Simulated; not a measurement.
A starting guess for Nb:

```
CELL_PARAMETERS angstrom
     -1.65000     1.65000     1.65000
      1.65000    -1.65000     1.65000
      1.65000     1.65000    -1.65000
ATOMIC_POSITIONS crystal
  Nb 0.00000 0.00000 0.00000
```

What pressure does LDA in a plane-wave PAW code find here?

-8.2 GPa.

Cell and atoms are relaxed under the start's symmetry. What changes?

The volume shrinks by 4.7 % and the energy changes by -23 meV/atom; space group Im-3m. Structure at the end of this first relaxation, on a 14×14×14 k-mesh:
```
CELL_PARAMETERS angstrom
     -1.62360     1.62360     1.62360
      1.62360    -1.62360     1.62360
      1.62360     1.62360    -1.62360
ATOMIC_POSITIONS crystal
  Nb 0.00000 0.00000 0.00000
```

Symmetry was held in the LDA relaxation. No spin polarisation was allowed.

Potentials: the earlier of the program's two PAW sets. The files were generated under PBE; for other functionals the program regenerates the frozen cores, and for LDA and PBEsol the local potential too.
